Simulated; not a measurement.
A short materials screen. A high bulk conductivity rests on phonons with long mean free paths, and thin layers cut exactly those.

The yardstick is GaAs. Boundaries 100 nm apart add a scattering rate |v|/L to each mode. Flux 5 GW/m² across the layer.

Computed with a plane-wave PAW program. bulk κ: LDA, phonon Boltzmann equation with three-phonon and isotope scattering, 300 K, full solution, mean over directions; bulk κ by relaxation time, film κ, the median mean free path: LDA, phonon Boltzmann equation with three-phonon and isotope scattering, 300 K, relaxation-time approximation.

Runs started from generated or typed cells of the structure named: MgS; GaAs; CdS; MoS2; GaS; ZnS. Spin–orbit coupling is left out unless named. LDA has no dispersion term, so the spacing of layers, chains or molecules in MoS2, GaS can be off by several percent. Every κ here is a mean over directions. MoS2 and GaS conduct far worse across their sheets than along them, so films with the sheets parallel to the faces would have a lower κ across the film, and a larger temperature drop, than this mean gives.

```tsv
crystal	bulk κ (W/(m·K))	bulk κ, relaxation time (W/(m·K))	κ at 100 nm (W/(m·K))	median mean free path (nm)
MgS (rock salt)	26	24	16	23
GaAs (zinc blende), reference	44	42	16	200
CdS (zinc blende)	24	22	8.6	200
SrO (rock salt)	15	14	6.8	120
BaO (rock salt)	3.0	2.6	2.3	3.0
MoS2 (P6₃/mmc)	98	88	30	200
GaS (P6₃/mmc)	37	33	13	190
ZnS (wurtzite)	60	58	15	590
KBr (rock salt)	4.8	4.4	3.6	15
```

Definitions used: share kept = film value/bulk value, both by relaxation time; drop = flux × thickness/κ; relative value = κ_film/κ_film,ref.

Problem. From the table, find share kept, temperature drop and relative film κ for GaS.

Solution. 
1. share kept: 100 × 13/33 = 39 %
2. temperature drop: 5 GW/m² × 100 nm/13 = 38 K
3. relative film κ: 13/16 = 0.81

Problem. Rank all rows by relative film κ, highest first.

Solution. The same steps for every row:

| crystal | share kept (%) | temperature drop (K) | film κ (relative) |
|---|---|---|---|
| MgS (rock salt) | 67 | 31 | 1.00 |
| GaAs (zinc blende), reference | 38 | 31 | 1.00 |
| CdS (zinc blende) | 39 | 58 | 0.54 |
| SrO (rock salt) | 49 | 74 | 0.43 |
| BaO (rock salt) | 88 | 220 | 0.144 |
| MoS2 (P6₃/mmc) | 34 | 17 | 1.88 |
| GaS (P6₃/mmc) | 39 | 38 | 0.81 |
| ZnS (wurtzite) | 26 | 33 | 0.94 |
| KBr (rock salt) | 82 | 140 | 0.23 |

Ranking by relative film κ, highest first: MoS2 (1.88 ± 0.34), MgS (1.00 ± 0.18) ≈ GaAs (1.00 ± 0.18) ≈ ZnS (0.94 ± 0.17) ≈ GaS (0.81 ± 0.15), CdS (0.54 ± 0.097) ≈ SrO (0.43 ± 0.077), KBr (0.23 ± 0.041), BaO (0.144 ± 0.026). The ± follows from allowances picked for this note (film κ 15 %, 10 % for the model), carried to first order and added in quadrature, each row's own inputs moving alone; ≈ joins neighbours closer than their two ± added in quadrature. 1 of the 8 others, MoS2, clearly beats the reference on this figure, but only by its mean over directions, not for heat flowing across its sheets.

Problem. How does share kept go with the median mean free path in this set, and what is the usual reason?

Solution. Share kept falls with the median mean free path in these rows (rank correlation −0.97 over 9 rows). The usual reason: the longer the paths that carry the heat, the more a boundary removes.

Four-phonon, defect and interface scattering are left out, and supercells and meshes follow a common rule, not a convergence test for each crystal. Values belong to the structures named, which need not be the stable ones; other polymorphs differ. Rows were sampled with a lean to familiar crystals, related or not, whatever their agreement with measurement; tables with many equal figures were not kept. As a rule kept out of such tables: 4f compounds, open-shell compounds run without a Hubbard term, cells found unstable in the tests at hand, cells close to a higher symmetry, and runs set to a pressure or over 12 % in volume from the crystal's fullest run.
